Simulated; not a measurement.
Question: TeO$_{2}$ in space group P2_12_12_1 (No. 19; Te on 4a, O on 4a, O on 4a) is relaxed with DFT-PBE with PAW potentials. What lattice parameters of the conventional cell result?

Answer: a = 4.501 Å, b = 5.141 Å, c = 8.835 Å.

Question: Give the free coordinates with the occupied sites.

Answer: In one choice of origin and axes:

```json
[
 {"atom": "Te", "site": "4a", "symmetry": "1", "x": "0.3847", "y": "0.0449", "z": "0.6038"},
 {"atom": "O", "site": "4a", "symmetry": "1", "x": "0.2805", "y": "0.3577", "z": "0.4594"},
 {"atom": "O", "site": "4a", "symmetry": "1", "x": "0.1600", "y": "0.7564", "z": "0.2805"}
]
```

Question: Is it a metal or does it have a gap at this level?

Answer: A gap of 2.92 eV, indirect.

The first step of the workflow began from a Materials Project structure, measured or hypothetical; the Crystallography Open Database files this formula in space group No. 19, but the cells were not matched. Whether it is the stable phase at ambient conditions was not checked. The PBE relaxation kept the symmetry of its start; whether a distortion lowers the energy is not shown. Spin–orbit coupling is left out wherever it is not named.

Potentials: the later of the program's two PAW sets.
